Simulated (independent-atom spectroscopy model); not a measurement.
**X-ray reflectivity of ZnSe / Si**

Simulated: specular X-ray reflectivity by Parratt recursion with Névot-Croce roughness and Henke factors; no beam divergence or background; θ is the grazing angle of incidence, not 2θ. Photon energy 6930.3 eV; layers from the top.

| layer | density (g/cm³) | thickness (nm) | roughness of its top (nm) |
| --- | --- | --- | --- |
| ZnSe | 4.88 | 2.59 | 0.32 |
| Si | 2.33 | substrate | 0.46 |

(θ (°), log₁₀ R): (0.100, -0.01), (0.150, -0.02), (0.200, -0.03), (0.250, -0.09), (0.300, -0.77), (0.350, -1.11), (0.400, -1.34), (0.450, -1.52), (0.500, -1.67), (0.550, -1.81), (0.600, -1.94), (0.650, -2.05), (0.700, -2.16), (0.750, -2.26), (0.800, -2.36), (0.850, -2.46), (0.900, -2.56), (0.950, -2.66), (1.000, -2.75), (1.050, -2.85), (1.100, -2.95), (1.150, -3.05), (1.200, -3.15), (1.250, -3.25), (1.300, -3.35), (1.350, -3.46), (1.400, -3.57), (1.450, -3.68), (1.500, -3.79), (1.550, -3.91), (1.600, -4.03), (1.650, -4.15), (1.700, -4.26), (1.750, -4.38), (1.800, -4.49), (1.850, -4.60), (1.900, -4.69), (1.950, -4.77), (2.000, -4.84), (2.050, -4.88), (2.100, -4.91), (2.150, -4.94), (2.200, -4.95), (2.250, -4.96), (2.300, -4.97), (2.350, -4.98), (2.400, -4.99), (2.450, -5.00), (2.500, -5.02), (2.550, -5.04), (2.600, -5.06), (2.650, -5.09), (2.700, -5.12), (2.750, -5.15), (2.800, -5.19), (2.850, -5.23), (2.900, -5.28), (2.950, -5.33), (3.000, -5.38), (3.050, -5.43)

The reflectivity stays below one half from 0.3° on. Away from its ends the grid shows no minima deeper than 0.02 in log₁₀ R, and log₁₀ R is -5.4 at 3.05°.
